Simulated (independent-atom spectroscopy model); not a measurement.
**X-ray reflectivity of BaTiO₃ / Si**

Calculated: specular X-ray reflectivity by Parratt recursion with Névot-Croce roughness and Henke factors; no beam divergence or background; θ is the grazing angle of incidence, not 2θ. Photon energy 8047.8 eV; layers from the top.

| layer | density (g/cm³) | thickness (nm) | roughness of its top (nm) |
| --- | --- | --- | --- |
| BaTiO₃ | 5.43 | 4.94 | 1 |
| Si | 2.33 | substrate | 0.18 |

| θ (°) | log₁₀ R |
| --- | --- |
| 0.1 | -0.03 |
| 0.15 | -0.06 |
| 0.2 | -0.10 |
| 0.25 | -0.48 |
| 0.3 | -0.74 |
| 0.35 | -0.96 |
| 0.4 | -1.16 |
| 0.45 | -1.37 |
| 0.5 | -1.57 |
| 0.55 | -1.79 |
| 0.6 | -2.01 |
| 0.65 | -2.26 |
| 0.7 | -2.53 |
| 0.75 | -2.84 |
| 0.8 | -3.21 |
| 0.85 | -3.67 |
| 0.9 | -4.34 |
| 0.95 | -5.39 |
| 1 | -4.71 |
| 1.05 | -4.28 |
| 1.1 | -4.08 |
| 1.15 | -3.99 |
| 1.2 | -3.97 |
| 1.25 | -3.98 |
| 1.3 | -4.03 |
| 1.35 | -4.10 |
| 1.4 | -4.19 |
| 1.45 | -4.30 |
| 1.5 | -4.42 |
| 1.55 | -4.54 |
| 1.6 | -4.66 |
| 1.65 | -4.77 |
| 1.7 | -4.86 |
| 1.75 | -4.93 |
| 1.8 | -4.98 |
| 1.85 | -5.02 |
| 1.9 | -5.06 |
| 1.95 | -5.09 |
| 2 | -5.12 |
| 2.05 | -5.16 |
| 2.1 | -5.20 |
| 2.15 | -5.24 |
| 2.2 | -5.29 |
| 2.25 | -5.34 |
| 2.3 | -5.38 |
| 2.35 | -5.43 |
| 2.4 | -5.48 |
| 2.45 | -5.52 |
| 2.5 | -5.57 |
| 2.55 | -5.61 |

The reflectivity stays below one half from 0.25° on. Away from its ends the grid shows 1 minimum deeper than 0.02 in log₁₀ R, and log₁₀ R is -5.6 at 2.55°.
